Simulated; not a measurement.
ZnSe (zinc blende, space group No. 216) at seven volumes, plane-wave PAW r²SCAN, scaled uniformly. One row is withheld.

| V (Å³/atom) | P (GPa) | gap on the k-mesh (eV) |
|---|---|---|
| 20.691 | 7.56 | 2.28 |
| 21.373 | ? | ? |
| 22.055 | 2.12 | 1.99 |
| 22.737 | 0.00 | 1.86 |
| 23.419 | -1.81 | 1.74 |
| 24.102 | -3.34 | 1.62 |
| 24.784 | -4.65 | 1.51 |

Fit the shown pressures and predict the withheld one.

P = (3/2)B₀(x^(7/2) − x^(5/2))[1 + (3/4)(B′ − 4)(x − 1)] with x = (V₀/V)^(2/3). Least squares on the six rows gives V₀ = 22.736 Å³/atom, B₀ = 65.1 GPa, B′ = 4.40. At V = 21.373, x = 1.0421 and P = 4.61 GPa. The run itself gave 4.62 GPa.

Do the same for the gap.

A parabola in y = ln(V/V₀) gives E_g = 1.86 + (-4.2)y + (2)y² eV; at y = -0.0618 that is 2.13 eV. The run gave 2.13 eV.

Space group F-43m (zinc blende). The cell was relaxed with r²SCAN under the symmetry of its start; phonons on a q-mesh show no instability. Spin–orbit coupling is left out wherever it is not named.

Potentials: the earlier of the program's two PAW sets. The files were generated under PBE; for other functionals the program regenerates the frozen cores, and for LDA and PBEsol the local potential too.
